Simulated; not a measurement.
Computed with DFT PBE, scalar-relativistic, plane waves, PAW, and for the lanthanide a 4f-in-core norm-conserving potential. Settings: cutoff 690 eV, Γ-centred meshes spaced at most about 0.3 Å⁻¹, and about 0.25 Å⁻¹ or finer for metals (2π included), Gaussian smearing. No spin polarisation in the final relaxations.

All energies are static (0 K, no zero-point motion). All come from trial cells, and lower structures may exist.

Question: Order these relaxed structures of Tm2Mg by energy, lowest first, with the energy over the lowest of them.
A.

Space group Fd-3m:1 (No. 227). a = 8.915 Å, b = 8.915 Å, c = 8.915 Å, α = 90.00°, β = 90.00°, γ = 90.00°
| atom | site | symmetry | x | y | z |
| --- | --- | --- | --- | --- | --- |
| Tm | 16d | .-3m | 0.3750 | 0.8750 | 0.1250 |
| Mg | 8a | -43m | 0.2500 | 0.2500 | 0.2500 |

B.

Space group P-3m1 (No. 164). a = 3.434 Å, b = 3.434 Å, c = 8.263 Å, α = 90.00°, β = 90.00°, γ = 120.00°
```json
{"atom": "Tm", "site": "2d", "symmetry": "3m.", "x": "0.3333", "y": "0.6667", "z": "0.3287"}
{"atom": "Mg", "site": "1a", "symmetry": "-3m.", "x": "0.0000", "y": "0.0000", "z": "0.0000"}
```

C.

Space group Fm-3m (No. 225). a = 7.285 Å, b = 7.285 Å, c = 7.285 Å, α = 90.00°, β = 90.00°, γ = 90.00°
```json
{"atom": "Tm", "site": "8c", "symmetry": "-43m", "x": "0.2500", "y": "0.2500", "z": "0.7500"}
{"atom": "Mg", "site": "4a", "symmetry": "m-3m", "x": "0.0000", "y": "0.0000", "z": "0.0000"}
```

Answer: B (0 meV/atom), A (246 meV/atom), C (415 meV/atom). Forms: B Tm and Mg ordered on fcc sites, P-3m1; A cubic Laves (C15) type, Fd-3m; C fluorite type, Fm-3m. Counting all near atoms (those within 1.25 times the shortest distance at each site; a plus sign parts nearer from farther groups): B has Tm 12, Mg 12; A has Tm 6+6, Mg 16; C has Tm 4+6, Mg 8.

Cells relaxed within their symmetry can be saddle points. Some types were kept out of the candidates beforehand, so the set may lack a known form.

The lanthanide is trivalent by construction, without f bands, f moments or other valences.

Time and hardware: 3 of the runs behind this (PBE cell relaxation; inputs of 3 to 6 atoms) took 79 s to 5.5 min of wall time each, on one thread of Intel Xeon at 2.5 GHz (Skylake/Cascade Lake). Launch command: `dft run input.yaml --threads 1 --pin off --max-ram 2560MiB --backend cpu --events-out ev --progress --plain --runs-dir out`. The hosts were shared with other jobs. The program was a development build.
